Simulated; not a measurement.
A starting guess for NiO:

```yaml
crystal:
  lattice:
    - [1.47785, 0.85324, 4.82665]
    - [-1.47785, 0.85324, 4.82665]
    - [0.00000, -1.70648, 4.82665]
  atoms:
    - { symbol: Ni, position: [0.00000, 0.00000, 0.00000] }
    - { symbol: O, position: [0.75000, 0.75000, 0.75000] }
    - { symbol: Ni, position: [0.50000, 0.50000, 0.50000] }
    - { symbol: O, position: [0.25000, 0.25000, 0.25000] }
```

Spin-polarised; directions of the starting spins, atom by atom: ↑ 0 ↓ 0.

What pressure does plane-wave PAW r²SCAN find here?

-2.6 GPa.

Cell and atoms are relaxed under the start's symmetry. What changes?

The volume shrinks by 1.2 % and the energy changes by -1 meV/atom; space group R-3m (from Fm-3m). Structure at the end of this first relaxation, on a coarse k-mesh:
```yaml
crystal:
  lattice:
    - [1.47387, 0.85094, 4.79241]
    - [-1.47387, 0.85094, 4.79241]
    - [0.00000, -1.70187, 4.79241]
  atoms:
    - { symbol: Ni, position: [0.00000, 0.00000, 0.00000] }
    - { symbol: O, position: [0.75000, 0.75000, 0.75000] }
    - { symbol: Ni, position: [0.50000, 0.50000, 0.50000] }
    - { symbol: O, position: [0.25000, 0.25000, 0.25000] }
```

The cell lies within 0.08 Å of space group Fm-3m (rock salt), so the lower symmetry may be a remainder of the relaxation or due to the spin order. The r²SCAN relaxation kept the symmetry of its start, as lowered by the spin order. The runs shown start from the spins given; the last run of the workflow is antiferromagnetic, chosen from 5 collinear starts compared on coarse meshes (ties went to the first, and starts can fall back to one state), not a proven ground state. Textbook magnetic order: antiferromagnetic. No Hubbard U is applied.

Potentials: the later of the program's two PAW sets.
